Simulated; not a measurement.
An input:

Input:
```yaml
crystal:
  lattice:
    - [3.5033040575, 0.0, 0.0]
    - [-1.7516520288, 3.033950311, 0.0]
    - [0.0, 0.0, 5.4672247067]
  atoms:
    - { symbol: Lu, position: [0.3333333333, 0.6666666667, 0.75] }
    - { symbol: Lu, position: [0.6666666667, 0.3333333333, 0.25] }
kpoints:
  mp_grid: { grid: [13, 13, 8] }
basis: { xc_grid: 2 }
hamiltonian:
  xc: pbe
  pseudopotentials: { kind: paw }
scf:
  occupations: { method: gaussian, width: 0.1 }
relax:
  f_tol: 0.002
  max_steps: 60
  cell: { stress_tol: 0.008 }
output: { eigenvalues: true }
```

Task: How many symmetry operations and irreducible k-points will the run report?

Result: 24 operations, 105 of 1352 k-points.

Task: With a cutoff of 420 eV, how many plane waves at Γ?

Result: 1105.

It took about 60 core-seconds (a rough figure) on shared server cores.

Space group P6_3/mmc (hcp (Mg type)). Symmetry was held in the PBE relaxation. Spin–orbit coupling is left out wherever it is not named.

Potentials: the later of the program's two PAW sets.

The program is a plane-wave DFT code.
